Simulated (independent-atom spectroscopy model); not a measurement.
**Ag₂SnHgSe₄: ion backscattering**

Material: Ag₂SnHgSe₄, density 6.51 g/cm³ (from a cell in the Crystallography Open Database). Calculated for a thin film: kinematic factor at the mean atomic weight, Rutherford cross section in the laboratory frame with L'Ecuyer screening, area = atoms × cross section. Energy loss, isotope splitting and nuclear resonances are left out, resolution is ideal, and atoms about as light as the ion give no peak.

Input settings:

```yaml
task: "rbs"
elements: ["Ag", "Sn", "Hg", "Se"]
counts: [2, 1, 1, 4]
density: 6.51   # g/cm^3
ion: "He"
ion_energy: 2.3   # MeV
scattering_angle: 120   # deg
```

Conditions: 2.3 MeV ⁴He ions, scattering angle 120°.

```csv
energy (keV),assignment,relative intensity,kinematic factor,cross section (b/sr)
1975,Se,72.8,0.8588,2.00
2058,Ag,69.5,0.8946,3.81
2079,Sn,39.3,0.9038,4.31
2166,Hg,100.0,0.9419,11.0
```
